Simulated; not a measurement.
Input file for the program:

Input:
```yaml
crystal:
  lattice:
    - [3.3185590492, 0.0, 0.0]
    - [-1.6592795246, 2.8739564406, 0.0]
    - [0.0, 0.0, 5.164717226]
  atoms:
    - { symbol: Sc, position: [0.3333333333, 0.6666666667, 0.75] }
    - { symbol: Sc, position: [0.6666666667, 0.3333333333, 0.25] }
kpoints:
  mp_grid: { grid: [14, 14, 8] }
basis: { xc_grid: 2 }
hamiltonian:
  xc: pbe
  pseudopotentials: { paw: { folder: ./paw }, kind: paw }
scf:
  occupations: { method: gaussian, width: 0.1 }
relax:
  f_tol: 0.01
  max_steps: 60
  cell: { stress_tol: 0.008 }
output: { eigenvalues: true }
```

Output (shortened):

```
Pseudopotential: Sc, paw, valence charge 11
Functional definition: PBE
Crystal: 2 atoms, lattice volume = 49.258 Å³
Basis set: ecut = 420 eV, 965 PW (Γ), exchange–correlation on 48×48×72 points (8 copies of the dense FFT grid, shifted against one another)
Bands: 15, of which v1, the nominal top of the filled ones, is band 11 counted from 1 (10 counted from 0)
Symmetry: 24 space group operations
Space group: P63/mmc (ITA 194), of the structure as read, at distance tolerance 3.7e-5 Å
k-points: 120 of 1568
SCF iter   1: F=—  HF=-4271.741791 eV  |F-HF|=—  |Δ(HF+E_count)|=         —  Δρ=2.32e-2  dr2=3.53e-1  ethr=3.10e-3  ⟨swp⟩=3.1  Hψ=6736  notcnv=0
preconditioner: auto → none
SCF iter   2: F=—  HF=-4271.667704 eV  |F-HF|=—  |Δ(HF+E_count)|=   7.41e-2  Δρ=1.37e-2  dr2=1.32e-1  ethr=1.60e-3  ⟨swp⟩=2.0  Hψ=3177  notcnv=0  defer=11
SCF iter   3: F=—  HF=-4271.631397 eV  |F-HF|=—  |Δ(HF+E_count)|=   3.63e-2  Δρ=9.74e-4  dr2=3.08e-4  ethr=6.00e-4  ⟨swp⟩=3.0  Hψ=3315  notcnv=0  defer=11
SCF iter   4: F=—  HF=-4271.631687 eV  |F-HF|=—  |Δ(HF+E_count)|=   2.90e-4  Δρ=7.15e-5  dr2=1.08e-6  ethr=1.40e-6  ⟨swp⟩=2.6  Hψ=3054  notcnv=0  defer=11
SCF iter   5: F=—  HF=-4271.631656 eV  |F-HF|=—  |Δ(HF+E_count)|=   3.08e-5  Δρ=1.58e-5  dr2=1.14e-7  ethr=4.93e-9  ⟨swp⟩=2.9  Hψ=3238  notcnv=0  defer=11
SCF iter   6: F=-4271.631656 eV  HF=-4271.631656 eV  |F-HF|=7.49e-10  |Δ(HF+E_count)|=   4.01e-8  Δρ=1.83e-6  dr2=1.62e-9  ethr=4.55e-10  ⟨swp⟩=4.4  Hψ=6210  notcnv=0
SCF 1 converged in 6 iterations: F = -4271.631656 eV  dr2 = 1.62e-9
relax step   1: F+E_penalty+E_count = -4271.63165620 eV  Δ(F+E_penalty+E_count) = +0.000e0 eV  max|allowed force component| = 8.789e-17 eV/Å  Δτ_max = 0.0000 Å  P = +0.015 GPa  Ω = 49.258 Å³  (6 SCF iters, dr2 threshold 1.00e-7 eV, accepted)
Crystal: 2 atoms, lattice volume = 49.276 Å³
iter 1 solved again at ethr=2.52e-10 eV; its pass at ethr=3.10e-3 eV (dr2=5.54e-8 eV) is discarded
SCF iter   1: F=—  HF=-4271.631693 eV  |F-HF|=—  |Δ(HF+E_count)|=         —  Δρ=1.23e-5  dr2=5.85e-8  ethr=2.52e-10  ⟨swp⟩=2.3  Hψ=11845  notcnv=0
preconditioner: auto → none
SCF iter   2: F=—  HF=-4271.631659 eV  |F-HF|=—  |Δ(HF+E_count)|=   3.45e-5  Δρ=5.79e-6  dr2=1.05e-8  ethr=2.52e-10  ⟨swp⟩=2.6  Hψ=2603  notcnv=0
iter 3 did not close the SCF: its close was put off for the readings that it lacked (scf_convergence_deferred on its scf_iter line)
SCF iter   3: F=-4271.631659 eV  HF=-4271.631659 eV  |F-HF|=5.55e-11  |Δ(HF+E_count)|=   3.09e-9  Δρ=9.13e-7  dr2=2.43e-10  ethr=4.79e-11  ⟨swp⟩=2.1  Hψ=2109  notcnv=0
iter 4 did not close the SCF: its close was put off for the readings that it lacked (scf_convergence_deferred on its scf_iter line)
SCF iter   4: F=-4271.631659 eV  HF=-4271.631659 eV  |F-HF|=2.73e-12  |Δ(HF+E_count)|=  9.37e-11  Δρ=1.62e-7  dr2=1.09e-11  ethr=1.10e-12  ⟨swp⟩=2.5  Hψ=3075  notcnv=0
iter 5 did not close the SCF: its close was put off for the readings that it lacked (scf_convergence_deferred on its scf_iter line)
SCF iter   5: F=-4271.631659 eV  HF=-4271.631659 eV  |F-HF|=2.73e-12  |Δ(HF+E_count)|=    0.00e0  Δρ=1.36e-8  dr2=3.83e-14  ethr=1.00e-12  ⟨swp⟩=1.0  Hψ=1800  notcnv=0
iter 6 did not close the SCF: its close was put off for the readings that it lacked (scf_convergence_deferred on its scf_iter line)
SCF iter   6: F=-4271.631659 eV  HF=-4271.631659 eV  |F-HF|=0.00e0  |Δ(HF+E_count)|=    0.00e0  Δρ=3.01e-9  dr2=1.42e-15  ethr=1.00e-12  ⟨swp⟩=1.0  Hψ=1800  notcnv=0
SCF iter   7: F=-4271.631659 eV  HF=-4271.631659 eV  |F-HF|=9.09e-13  |Δ(HF+E_count)|=    0.00e0  Δρ=5.32e-10  dr2=1.43e-16  ethr=1.00e-12  ⟨swp⟩=1.0  Hψ=4080  notcnv=0
SCF 2 converged in 7 iterations: F = -4271.631659 eV  dr2 = 1.43e-16
relax step   2: F+E_penalty+E_count = -4271.63165862 eV  Δ(F+E_penalty+E_count) = -2.426e-6 eV  max|allowed force component| = 1.388e-16 eV/Å  Δτ_max = 0.0000 Å  P = -0.005 GPa  Ω = 49.276 Å³  energy of the carried Pulay correction = -5.509e-7 eV  (7 SCF …
Crystal: 2 atoms, lattice volume = 49.271 Å³
iter 1 solved again at ethr=3.68e-12 eV; its pass at ethr=3.10e-3 eV (dr2=8.10e-10 eV) is discarded
SCF iter   1: F=—  HF=-4271.631693 eV  |F-HF|=—  |Δ(HF+E_count)|=         —  Δρ=2.04e-6  dr2=1.05e-9  ethr=3.68e-12  ⟨swp⟩=3.0  Hψ=12143  notcnv=0
preconditioner: auto → none
SCF iter   2: F=—  HF=-4271.631659 eV  |F-HF|=—  |Δ(HF+E_count)|=   3.45e-5  Δρ=1.11e-6  dr2=2.61e-10  ethr=3.68e-12  ⟨swp⟩=2.0  Hψ=3158  notcnv=0
iter 3 did not close the SCF: its close was put off for the readings that it lacked (scf_convergence_deferred on its scf_iter line)
SCF iter   3: F=-4271.631659 eV  HF=-4271.631659 eV  |F-HF|=3.64e-12  |Δ(HF+E_count)|=  1.35e-10  Δρ=1.51e-7  dr2=3.74e-12  ethr=1.19e-12  ⟨swp⟩=2.0  Hψ=2216  notcnv=0
iter 4 did not close the SCF: its close was put off for the readings that it lacked (scf_convergence_deferred on its scf_iter line)
SCF iter   4: F=-4271.631659 eV  HF=-4271.631659 eV  |F-HF|=9.09e-13  |Δ(HF+E_count)|=  1.82e-12  Δρ=4.35e-8  dr2=1.96e-13  ethr=1.00e-12  ⟨swp⟩=1.0  Hψ=1800  notcnv=0
iter 5 did not close the SCF: its close was put off for the readings that it lacked (scf_convergence_deferred on its scf_iter line)
SCF iter   5: F=-4271.631659 eV  HF=-4271.631659 eV  |F-HF|=9.09e-13  |Δ(HF+E_count)|=  9.09e-13  Δρ=8.76e-9  dr2=3.09e-14  ethr=1.00e-12  ⟨swp⟩=1.0  Hψ=1800  notcnv=0
iter 6 did not close the SCF: its close was put off for the readings that it lacked (scf_convergence_deferred on its scf_iter line)
SCF iter   6: F=-4271.631659 eV  HF=-4271.631659 eV  |F-HF|=1.82e-12  |Δ(HF+E_count)|=  1.82e-12  Δρ=1.61e-9  dr2=3.86e-16  ethr=1.00e-12  ⟨swp⟩=1.0  Hψ=1800  notcnv=0
SCF iter   7: F=-4271.631659 eV  HF=-4271.631659 eV  |F-HF|=9.09e-13  |Δ(HF+E_count)|=  1.82e-12  Δρ=4.09e-10  dr2=1.80e-17  ethr=1.00e-12  ⟨swp⟩=1.0  Hψ=4082  notcnv=0
SCF 3 converged in 7 iterations: F = -4271.631659 eV  dr2 = 1.80e-17
relax step   3: F+E_penalty+E_count = -4271.63165889 eV  Δ(F+E_penalty+E_count) = -2.642e-7 eV  max|allowed force component| = 9.714e-17 eV/Å  Δτ_max = 0.0000 Å  P =  0.000 GPa  Ω = 49.271 Å³  energy of the carried Pulay correction = -4.086e-7 eV  (7 SCF iters, accepted)
Crystal: 2 atoms, lattice volume = 49.271 Å³
iter 1 solved again at ethr=3.96e-9 eV; its pass at ethr=3.10e-3 eV (dr2=8.71e-7 eV) is discarded
SCF iter   1: F=—  HF=-4271.631694 eV  |F-HF|=—  |Δ(HF+E_count)|=         —  Δρ=3.31e-7  dr2=1.03e-11  ethr=3.96e-9  ⟨swp⟩=3.1  Hψ=12275  notcnv=0
preconditioner: auto → none
SCF iter   2: F=—  HF=-4271.631659 eV  |F-HF|=—  |Δ(HF+E_count)|=   3.45e-5  Δρ=2.39e-7  dr2=5.82e-12  ethr=4.67e-14 (applied; sched 1.00e-12)  ⟨swp⟩=3.0  Hψ=4475  notcnv=0
SCF iter   3: F=—  HF=-4271.631659 eV  |F-HF|=—  |Δ(HF+E_count)|=  3.64e-12  Δρ=1.65e-7  dr2=2.23e-12  ethr=2.65e-14 (applied; sched 1.00e-12)  ⟨swp⟩=1.7  Hψ=1947  notcnv=0
iter 4 did not close the SCF: its close was put off for the readings that it lacked (scf_convergence_deferred on its scf_iter line)
SCF iter   4: F=-4271.631659 eV  HF=-4271.631659 eV  |F-HF|=9.09e-13  |Δ(HF+E_count)|=  4.55e-12  Δρ=2.18e-8  dr2=5.45e-14  ethr=1.01e-14 (applied; sched 1.00e-12)  ⟨swp⟩=2.4  Hψ=2982  notcnv=0
iter 5 did not close the SCF: its close was put off for the readings that it lacked (scf_convergence_deferred on its scf_iter line)
SCF iter   5: F=-4271.631659 eV  HF=-4271.631659 eV  |F-HF|=9.09e-13  |Δ(HF+E_count)|=    0.00e0  Δρ=2.51e-9  dr2=9.82e-16  ethr=2.33e-15 (applied; sched 1.00e-12)  ⟨swp⟩=1.0  Hψ=1808  notcnv=0
iter 6 did not close the SCF: its close was put off for the readings that it lacked (scf_convergence_deferred on its scf_iter line)
SCF iter   6: F=-4271.631659 eV  HF=-4271.631659 eV  |F-HF|=9.09e-13  |Δ(HF+E_count)|=  9.09e-13  Δρ=1.21e-9  dr2=1.15e-16  ethr=2.33e-15 (applied; sched 1.00e-12)  ⟨swp⟩=1.0  Hψ=1800  notcnv=0
iter 7 did not close the SCF: its close was put off for the readings that it lacked (scf_convergence_deferred on its scf_iter line)
SCF iter   7: F=-4271.631659 eV  HF=-4271.631659 eV  |F-HF|=1.82e-12  |Δ(HF+E_count)|=  1.82e-12  Δρ=4.26e-10  dr2=1.81e-17  ethr=2.33e-15 (applied; sched 1.00e-12)  ⟨swp⟩=1.0  Hψ=1800  notcnv=0
SCF iter   8: F=-4271.631659 eV  HF=-4271.631659 eV  |F-HF|=9.09e-13  |Δ(HF+E_count)|=  1.82e-12  Δρ=1.67e-10  dr2=2.31e-18  ethr=1.00e-12  ⟨swp⟩=1.0  Hψ=4080  notcnv=0
SCF 4 converged in 8 iterations: F = -4271.631659 eV  dr2 = 2.31e-18
relax step   4: F+E_penalty+E_count = -4271.63165916 eV  Δ(F+E_penalty+E_count) = -2.720e-7 eV  max|allowed force component| = 9.714e-17 eV/Å  Δτ_max = 0.0000 Å  P =  0.000 GPa  Ω = 49.271 Å³  stress off target by 1.65e-4 GPa  SCF on the basis re-selected at …
basis re-selected at this cell: Δ(F+E_penalty+E_count) = -2.720e-7 eV, ΔP =  0.000 GPa vs the last step
the relaxation is at rest under the 24 symmetry operations that the run kept from its start: a minimum is not shown …
SCF converged after 8 iterations
Stability not checked: this state was not tested for a lower state beside it, because too few of the mixer's solves of this state at the end of the SCF gave a …
Free energy (F): -4271.631659 eV
Harris-Foulkes:  -4271.631659 eV  (|F-HF|=9.09e-13)
Internal energy: -4271.611006 eV  (E = F + TS)
E sigma→0 (E₀):  -4271.621332 eV
Entropy (-TS):   -0.020653 eV (-10.327 meV/atom)
Fermi energy:    9.129208 eV
--- Per-component energies (eV) ---
  E_band       = -340.286037
  E_kinetic    = 412.371560
  E_local      = -1695.844411  (includes V_loc(G=0)·N_el)
  E_nonlocal   = 286.804201
  E_hartree    = 606.100276
  E_xc         = -170.250066
  E_vxc        = -209.096582  (∫ρ·V_xc dr)
  E_paw        = -1981.928030  (= ΣΔE_a)
  E_vpaw       = -346.721446  (= ΣTr[D̂ρ^β])
  E_aug_tail   = 0.000088  (compensation charges beyond the density's cutoff)
  E_ewald      = -1728.864624
  E_smearing   = -0.020653  (= −TS)
  E_closure    = 0.000000  (closes the sum)
  Σ components = -4271.631659   (vs F -4271.631659, Δ=0.00e0)
  [band-id]    e_kinetic+e_local+e_nonlocal+2·e_hartree+e_vxc+e_vpaw+e_augmentation_tail = -340.286037   (vs E_band -340.286037, Δ=2.21e-8)
--- Forces (eV/Å), atoms counted from 1 ---
  atom   1  Sc     0.00000000     0.00000000     0.00000000
  atom   2  Sc     0.00000000     0.00000000     0.00000000
  max |Σ_I F_I| component: 1.85e-17 eV/Å
--- Stress (GPa, compression-positive) ---
       -0.000072       0.000000       0.000000
        0.000000      -0.000072       0.000000
        0.000000       0.000000      -0.000165
  P = ⅓ Tr σ = -0.0001 GPa (-0.001 kbar)
--- Band table (eV; the first three rows and the last of 120) ---
  k-point 0: bands = ["-40.2864", "-40.2149", "-19.1116", "-18.7708", "-18.7708", "-18.7035", "-18.7035", "-18.6739", "4.0056", "7.4997", "9.7479", "10.7199", "10.7199", "10.9882", "11.1713"]
  k-point 1: bands = ["-40.2837", "-40.2177", "-19.0955", "-18.7682", "-18.7682", "-18.7061", "-18.7061", "-18.6912", "4.1117", "7.3502", "9.7047", "10.6637", "10.6637", "10.9167", "11.1045"]
  k-point 2: bands = ["-40.2760", "-40.2255", "-19.0494", "-18.7609", "-18.7609", "-18.7400", "-18.7134", "-18.7134", "4.4227", "6.9043", "9.6972", "10.5852", "10.5852", "10.7162", "10.9453"]
  k-point 119: bands = ["-40.2149", "-40.2149", "-19.0242", "-19.0242", "-18.9089", "-18.9089", "-18.7480", "-18.7480", "8.5733", "8.5733", "9.1378", "9.1378", "9.3931", "9.3931", "11.5164"]
--- Relaxed structure (3 steps of the walk, 3 accepted, 1 SCFs on fresh bases) ---
  F+E_penalty+E_count = -4271.63165916 eV   max|allowed force component| = 9.714e-17 eV/Å   (the final SCF, on the basis selected at the relaxed cell)
  cell:  # Å, volume = 49.2707 Å³
    - [3.3194677003142457, 0.0, 0.0]
    - [-1.6597338501571228, 2.8747433555140467, 0.0]
    - [0.0, 0.0, 5.163228680212544]
  atoms:
    - { symbol: Sc, position: [0.33333333333333326, 0.6666666666666665, 0.75] }
    - { symbol: Sc, position: [0.6666666666666666, 0.33333333333333326, 0.25] }
```

Cost: roughly 18 core-seconds on shared cores.

Space group P6_3/mmc (hcp (Mg type)). Symmetry was held in the PBE relaxation. No spin polarisation was allowed.

Potentials: the earlier of the program's two PAW sets.

The program is a plane-wave DFT code.
